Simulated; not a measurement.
Na2Se (anti-fluorite, Fm-3m), plane-wave PAW PBE. The conduction-band minimum lies at Γ, with 1 equivalent valley. Second derivatives d²E/dk² of the lowest band at one valley (eV·Å²), along Cartesian directions:

```
direction  d²E/dk²
---------  -------
[100]        32.68
[010]        32.68
[001]        32.68
[110]        32.68
[101]        32.68
[011]        32.68
```

**Question.** Find the principal effective masses, the density-of-states mass and the conductivity mass.

**Answer.** Off-diagonal terms follow from H_xy = H[110] − (H_xx + H_yy)/2, and m*/mₑ = 7.620 eV·Å² over each eigenvalue: 0.23, 0.23, 0.23. One valley's DOS mass (m₁m₂m₃)^(1/3) = 0.23, conductivity mass 3/(Σ 1/mᵢ) = 0.23 mₑ.

**Question.** What effective density of states Nc follows at 300 K for parabolic valleys?

**Answer.** Nc = 2.509e19 × 1 × (0.23)^(3/2) ≈ 2.8e18 cm⁻³.

The workflow started from an entry of the Crystallography Open Database (COD). Whether it is the stable phase at ambient conditions was not checked. The PBE relaxation kept the symmetry of its start; whether a distortion lowers the energy is not shown. Scalar-relativistic: spin–orbit coupling is off unless named, which matters more the heavier the elements.

Potentials: the later of the program's two PAW sets.

Edges and masses are those of Kohn–Sham bands, whose gap is no quasiparticle gap.
